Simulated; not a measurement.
Relaxed candidate structures of TaS2:

A. P6/mmm (No. 191), hP9; a = b = 5.5482 Å, c = 7.0725 Å, α = β = 90.00°, γ = 120.00°; S 1b (0.000, 0.000, 0.500); S 4h (0.333, 0.667, 0.235); S 1a (0.000, 0.000, 0.000); Ta 3g (0.500, 0.500, 0.500); non-magnetic

B. R3m, hexagonal axes (No. 160), hR3; a = b = 3.294 Å, c = 18.435 Å, α = β = 90.00°, γ = 120.00°; Ta 3a (0.000, 0.000, 0.013); S 3a (0.000, 0.000, 0.262); S 3a (0.000, 0.000, 0.431); non-magnetic

C. I4₁/amd, origin choice 1 (No. 141), tI12, anatase type; a = b = 4.8064 Å, c = 9.5938 Å, α = β = γ = 90.00°; Ta 4a (0.000, 0.000, 0.000); S 8e (0.000, 0.000, 0.260); non-magnetic

Task: Put the candidates in order of energy per atom, lowest first, for PBEsol (plane waves to 420 eV, PAW, scalar-relativistic).

Result: B (reference, the lowest of the structures calculated here), C (+0.19 eV/atom), A (+0.83 eV/atom)

 4 generated cells of layers, chains or molecules, poorly bound without dispersion, are left out. Each run could gain symmetry but not lose that of its start, so entries can be saddle points. All of these are generated cells (placed on structure types, drawn at random, substituted or restacked) that were not matched to a known phase here. Each structure is listed in the lowest spin state found for it. Static energies at zero pressure. The runs use different k-meshes, so differences are rounded accordingly. No spin polarisation in the result. A magnetic state may lie lower. Without a van der Waals term the distances between weakly bound units are poorly fixed.
